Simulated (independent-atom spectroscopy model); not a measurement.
Ion backscattering of ErAlAu

Material: ErAlAu, density 10.753 g/cm³ (from a DFT-relaxed cell). Simulated ion backscattering from a thin film (Rutherford cross sections with L'Ecuyer screening, mean atomic weights, no energy loss or resonances); ideal resolution, and atoms about as light as the ion give no peak.

Input settings:

```yaml
task: "rbs"
elements: ["Er", "Al", "Au"]
counts: [1, 1, 1]
density: 10.753   # g/cm^3
ion: "He"
ion_energy: 2.0   # MeV
scattering_angle: 165   # deg
```

Conditions: 2 MeV ⁴He ions, scattering angle 165°.

| energy (keV) | assignment | relative intensity | kinematic factor | cross section (b/sr) |
| --- | --- | --- | --- | --- |
| 1111 | Al | 2.6 | 0.5556 | 0.217 |
| 1820 | Er | 74.3 | 0.9102 | 6.11 |
| 1846 | Au | 100.0 | 0.9232 | 8.22 |
